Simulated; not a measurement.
AgI (rock salt, space group No. 225), a = b = c = 5.900 Å, α = β = γ = 90.00°; the cell used has 2 atoms.

Relaxed with LDA.

Q: Give the optical modes at the zone centre with their infrared activity from DFPT, LDA in a plane-wave PAW code.

A: Transverse frequencies, without the LO–TO term; a row sums one degenerate level.

```json
[
 {"ω (cm⁻¹)": "74", "degeneracy": "3", "IR ((D/Å)²/amu)": "3.26", "activity": "IR", "symmetry": "T1u"}
]
```

Q: How high does the top mode go among those that the LO–TO term moves?

A: 103 cm⁻¹ for q along x.

Space group Fm-3m (rock salt). This is a known high-pressure phase of the composition, computed here at zero pressure and temperature. The cell was relaxed with LDA under the symmetry of its start; phonons show weakly imaginary modes. No spin polarisation was allowed. Spin–orbit coupling is left out wherever it is not named.

Potentials: the earlier of the program's two PAW sets. The files were generated under PBE; for other functionals the program regenerates the frozen cores, and for LDA and PBEsol the local potential too.
